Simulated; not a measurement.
# TiOs3: what symmetry allows forces and stress to be

```
Ti Os
1.0
     3.91557   -0.05357   -0.05357
    -0.05357    3.79894    0.04416
    -0.05357    0.04416    3.79894
Ti Os
1 3
Direct
  0.00000 0.98693 0.01307
  0.50727 0.47689 0.00989
  0.49273 0.99011 0.52311
  0.00000 0.54607 0.45393
```

Computed with DFT PBE, scalar-relativistic, plane waves, PAW.

Cutoff 420 eV; k points 10×10×10 on the computed 4-atom cell (Γ-centred); Gaussian smearing, width 0.10 eV; no spin polarisation.

This distorted cell has space group C2, with 2 operations.

Problem. Without a calculation: in which directions can each atom feel a force?

Solution. A force must be left unchanged by every operation that keeps its atom in place, so it lies in the space that those operations leave fixed. Atoms that the group maps onto each other feel forces of one size.
```csv
atom,site symmetry,operations at the site,equivalent to atom,allowed force (Cartesian)
Ti1,2,2,1,"along (0.00, -0.71, 0.71)"
Os2,1,1,2,any direction
Os3,1,1,2,any direction
Os4,2,2,4,"along (0.00, -0.71, 0.71)"
```

That leaves 5 independent force components of 12, tied by 1 condition that the forces sum to zero, so 4 remain. A relaxation in this cell that keeps the symmetry moves the atoms in these directions alone.

Problem. And the stress tensor?

Solution. It must be invariant under the point group, which leaves 4 independent components: yy = zz, xz = xy.

Problem. Do the computed values obey this?

Solution. Yes. Forces (eV/Å):
```
Ti1  0.000  1.608 -1.608
Os2 -0.568  0.007 -1.228
Os3  0.568  1.228 -0.007
Os4  0.000 -2.843  2.843
```

Stress (GPa, compression positive, xx yy zz yz xz xy): 15.11 22.14 22.14 -9.31 6.02 6.02. The program imposes the same operations on density, forces and stress, so this confirms the analysis and is no independent test of the calculation.

Spin–orbit coupling is left out, which can shift energies with elements as heavy as these. Spin polarisation was left out, and a magnetic state may lie lower.

Time and hardware: the PBE single point behind this (4 atoms in its input) needed 90 s of wall time on one thread (processor not recorded). Launch command: `dft run input.yaml --threads 1 --pin off --max-ram 1331MiB --backend cpu --events-out ev --progress --plain --runs-dir out`. The program was a development build.
